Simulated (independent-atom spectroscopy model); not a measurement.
Model calculation of the angle-resolved photoelectron peak ratio of a uniform film on a substrate, with effective attenuation lengths from TPP-2M inelastic mean free paths (nominal band gaps) corrected for elastic scattering by the single-scattering albedo, Dirac-Hartree-Slater cross sections, magic-angle geometry in the dipole approximation. Angles are from the surface normal. Film Al₂O₃ (3.8 g/cm³) on Si (2.33 g/cm³), photon energy 9251.7 eV, peaks Al 1s (film) and Si 1s (substrate).

Attenuation lengths: 12.9 nm for the film peak in the film, 12.5 nm for the substrate peak in the film and 12.1 nm in the substrate.

**Question.** The model is R = R∞·[1 − exp(−d/(L_f cos θ))]/exp(−d/(L_s cos θ)), with L_f and L_s the lengths of the film and substrate peaks in the film, and R∞ = 0.7120 the ratio of the two bulk signals. How thick is the film?

| emission angle (°) | film/substrate ratio |
| --- | --- |
| 0 | 0.0464 |
| 10 | 0.0471 |
| 20 | 0.0495 |
| 30 | 0.0538 |
| 40 | 0.0612 |
| 45 | 0.0665 |
| 50 | 0.0735 |
| 55 | 0.0829 |

**Answer.** d = 0.81 nm. At normal emission 1 − exp(−d/L_f) = 0.0610 and exp(−d/L_s) = 0.937, which gives R ≈ 0.0464.
